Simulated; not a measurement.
LaPt3, one cell by several methods

```
La Pt
1.0
     4.11524    0.00000    0.00000
     0.00000    4.11524    0.00000
     0.00000    0.00000    4.07450
La Pt
1 3
Direct
  0.00000 0.00000 0.00000
  0.00000 0.50000 0.50000
  0.50000 0.00000 0.50000
  0.50000 0.50000 0.00000
```

Atoms are numbered in the order listed.

Conventional cell: a = 4.115 Å, b = 4.115 Å, c = 4.074 Å, α = 90.00°, β = 90.00°, γ = 90.00°. La (atom 1) is surrounded by 12 Pt at 2.90 to 2.91 Å. Around Pt (atom 2) lie 4 La at 2.90 Å and 8 Pt at 2.90 to 2.91 Å. Pt (atom 4) has 8 Pt at 2.90 Å and 4 La at 2.91 Å as nearest neighbours.

The cell comes from COD entry 2310234, which wasn't checked; take it as a given geometry. The listed cell was then made from it by scaling, straining or moving an atom.

Spin polarisation is left out, and whether a magnetic state lies lower isn't shown here.

No spin–orbit coupling, which matters for the heavy atoms here.

Methods: DFT, LDA, PAW with the program's default frozen-core files, scalar-relativistic; DFT, LDA, all-electron LAPW, scalar-relativistic.

For PAW: a Γ-centred 9×9×9 k mesh, Fermi–Dirac smearing of 0.05 eV, cutoff 420 eV, no spin polarisation; the PAW files were made with PBE, and the program remakes their frozen cores for this functional. LAPW targets a basis error of 1 meV/atom. The runs share mesh, smearing and spin set-up. Plane-wave (PAW) pressures include the program's estimate of the Pulay term.

Stress and pressure are positive in compression.

The change that made this cell: equal xx and yy strain of +1 %.

PAW results:

| quantity | PAW |
| --- | --- |
| pressure (GPa) | 5.28 |
| stress xx (GPa) | 4.95 |
| stress zz (GPa) | 5.95 |

Question: What does LAPW (all electrons) give for the same quantities?

Answer: 
| quantity | LAPW |
| --- | --- |
| pressure (GPa) | 5.29 |
| stress xx (GPa) | 4.96 |
| stress zz (GPa) | 5.96 |

Of two timed runs behind this (inputs of 4 atoms), the shorter took 6.7 s of wall time and the longer 1.8 min, on one thread of Intel Xeon 6975P-C (Granite Rapids). Launch command: `dft run input.yaml --threads 1 --pin off --max-ram 4096MiB --backend cpu --events-out ev --progress --plain --runs-dir out`. The hosts were shared, so the times are rough. The program was a development build.
